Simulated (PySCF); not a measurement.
**Data sheet of H9NSi4 (SMILES N1[SiH2][SiH2][SiH2][SiH2]1)**

**Molecular properties.** Dipole moment: 0.73 D (PBE/def2-TZVP, PySCF) [1]. Dipole moment: 0.72 D (ωB97X/def2-TZVP, PySCF) [1]. Highest occupied level: -6.14 eV (PBE/def2-TZVP, PySCF) [1]. Highest occupied level: -9.77 eV (ωB97X/def2-TZVP, PySCF) [1]. Mean static polarisability: 124 bohr³ (PBE/def2-TZVP, PySCF) [1]. Mean static polarisability: 117 bohr³ (ωB97X/def2-TZVP, PySCF) [1]. Orbital gap: 4.61 eV (PBE/def2-TZVP, PySCF) [1]. Orbital gap: 11.06 eV (ωB97X/def2-TZVP, PySCF) [1].

[1] gas phase, geometry B3LYP-D3(BJ)/def2-SVP, not a minimum of the energy, so the relaxed molecule may differ somewhat.

Read each number with its level of theory.
